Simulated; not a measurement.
A generated cell, not matched to a known phase here, of CuS: F-43m (No. 216), cF8, zinc blende type; a = b = c = 5.124 Å, α = β = γ = 90.00°; S 4c (0.250, 0.250, 0.250); Cu 4a (0.000, 0.000, 0.000). Calculation: PBEsol (plane waves to 420 eV, PAW, scalar-relativistic). Element references, the lowest calculated here: S (Fddd), Cu (Fm-3m).

Total energies (eV/atom, σ → 0; comparable only within this code, potentials and settings):

| phase | E (eV/atom) |
|---|---|
| CuS (F-43m) | -3737.053 |
| S (Fddd) | -884.892 |
| Cu (Fm-3m) | -6588.774 |

Task: What is the formation energy of this F-43m form of CuS from the elements?

Result: E_f = -3737.053 − [1 × (-6588.774) + 1 × (-884.892)] / 2 = -0.22 eV/atom (-0.4 eV per formula unit).

A lower structure of this composition may exist.

Static energies, no anion corrections, no zero-point energy. Values are rounded to 0.01 eV/atom. Not shown to be the ambient phase of their composition (a lower form may be missing, and a cell relaxed within its start's symmetry can be a saddle point): CuS (F-43m). The compounds carry no spin polarisation. The relaxed primitive cell holds an odd number of electrons. A magnetic state may lie lower.
